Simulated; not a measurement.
Input:

SiO2:
```
SiO2
1.0
    4.98225     0.00000     0.00000
   -2.49112     4.31475     0.00000
    0.00000     0.00000     5.46735
Si O
3 6
Direct
  0.47681   0.00000   0.66667
  0.00000   0.47681   0.33333
  0.52319   0.52319   0.00000
  0.41599   0.25531   0.79569
  0.74469   0.16068   0.46236
  0.83932   0.58401   0.12902
  0.25531   0.41599   0.20431
  0.16068   0.74469   0.53764
  0.58401   0.83932   0.87098
```

This is the HSE06-relaxed structure.

Problem. All from DFT-HSE06 with PAW potentials, unless another level is named. Estimate the Bader charges.

Solution. Si +3.36, O -1.68 e.

Space group P3_221. The cell was relaxed with HSE06 under the symmetry of its start.

Potentials: the later of the program's two PAW sets.
